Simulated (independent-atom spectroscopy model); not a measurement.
## Angle-resolved photoemission from 2 nm MoS₂ on MgO

Calculated: angle-resolved photoelectron peak ratio of a uniform film on a substrate, with effective attenuation lengths from TPP-2M inelastic mean free paths (nominal band gaps) corrected for elastic scattering by the single-scattering albedo, Dirac-Hartree-Slater cross sections, magic-angle geometry in the dipole approximation. Angles are from the surface normal. Film MoS₂ (4.64 g/cm³) on MgO (3.58 g/cm³), photon energy 1253.6 eV, peaks Mo 3d5/2 (film) and O 1s (substrate).

Attenuation lengths: 1.73 nm for the film peak in the film, 1.29 nm for the substrate peak in the film and 1.59 nm in the substrate.

The ratio is R = R∞·[1 − exp(−d/(L_f cos θ))]/exp(−d/(L_s cos θ)), with L_f and L_s the first two lengths and R∞ = 0.7091 the ratio of the bulk signals, which holds the third.

| emission angle (°) | film/substrate ratio |
| --- | --- |
| 0 | 2.27 |
| 10 | 2.35 |
| 20 | 2.59 |
| 30 | 3.11 |
| 40 | 4.14 |
| 45 | 5.07 |
| 50 | 6.54 |
| 55 | 9.08 |
